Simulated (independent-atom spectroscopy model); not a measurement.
## Angle-resolved photoemission from 1.6 nm ZrO₂ on MgO

Simulated: angle-resolved photoelectron peak ratio of a uniform film on a substrate, with effective attenuation lengths from TPP-2M inelastic mean free paths (nominal band gaps) corrected for elastic scattering by the single-scattering albedo, Dirac-Hartree-Slater cross sections, magic-angle geometry in the dipole approximation. Angles are from the surface normal. Film ZrO₂ (5.22 g/cm³) on MgO (3.58 g/cm³), photon energy 1253.6 eV, peaks Zr 3p3/2 (film) and Mg 2s (substrate).

Attenuation lengths: 1.58 nm for the film peak in the film, 1.92 nm for the substrate peak in the film and 2.41 nm in the substrate.

The ratio is R = R∞·[1 − exp(−d/(L_f cos θ))]/exp(−d/(L_s cos θ)), with L_f and L_s the first two lengths and R∞ = 2.621 the ratio of the bulk signals, which holds the third.

```tsv
emission angle (°)	film/substrate ratio
0	3.84
10	3.92
20	4.19
30	4.73
40	5.70
45	6.48
50	7.59
55	9.28
```
